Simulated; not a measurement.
AlN:
```yaml
crystal:
  lattice:
    - [0.00000, 2.03529, 2.03529]
    - [2.03529, 0.00000, 2.03529]
    - [2.03529, 2.03529, 0.00000]
  atoms:
    - { symbol: N, position: [0.00000, 0.00000, 0.00000] }
    - { symbol: Al, position: [0.50000, 0.50000, 0.50000] }
```

Relaxed with PBE. Special points in fractions of this cell's reciprocal vectors: Γ (0.000, 0.000, 0.000); X (0.500, 0.000, 0.500); U (0.625, 0.250, 0.625); K (0.375, 0.375, 0.750); L (0.500, 0.500, 0.500); W (0.500, 0.250, 0.750).

**Question.** List the band energies nearest the valence-band maximum at these points for the unnamed program at the PBE level (PAW).

**Answer.** In eV from the valence-band maximum; about four levels below and three above (degenerate sets whole), none deeper than 8.9 eV; … stands for higher levels left out; points with the same levels are listed once.

| k | below | above |
|---|---|---|
| Γ | 0.00 0.00 0.00 | 5.38 … |
| X | -7.24 -2.74 -2.74 | 4.44 5.32 13.81 |
| U | -6.39 -5.36 -2.25 | 5.74 9.13 12.60 |
| L | -8.17 -1.05 -1.05 | 6.02 10.86 10.86 |
| W | -5.58 -5.58 -3.85 | 7.90 10.59 10.59 |

Space group Fm-3m (rock salt). This is a known high-pressure phase of the composition, computed here at zero pressure and temperature. The PBE relaxation kept the symmetry of its start; phonons on a q-mesh show no instability.

Potentials: the later of the program's two PAW sets.
